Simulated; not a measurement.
Data:

CdTe:
```
CELL_PARAMETERS angstrom
      4.56985     0.00000     0.00000
     -2.28493     3.95761     0.00000
      0.00000     0.00000    10.42021
ATOMIC_POSITIONS crystal
  Cd 0.00000 0.49949 0.66667
  Cd 0.50051 0.50051 0.00000
  Cd 0.49949 0.00000 0.33333
  Te 0.00000 0.49979 0.16667
  Te 0.50021 0.50021 0.50000
  Te 0.49979 0.00000 0.83333
```

This is the HSE06-relaxed structure.

Problem. All from plane-wave PAW HSE06, unless another level is named. Estimate the Bader charges.

Solution. Cd +0.65, Te -0.65 e.

Space group P3_121, relaxed to very nearly P6_422. The workflow started from a Materials Project entry (that database holds measured and hypothetical structures alike); the Crystallography Open Database copy checked does not list it. It is not the phase usual at ambient conditions (space group No. 216). The cell was relaxed with HSE06 under the symmetry of its start; its stability against distortions is not shown here. Spin–orbit coupling is left out wherever it is not named.

Potentials: the later of the program's two PAW sets.
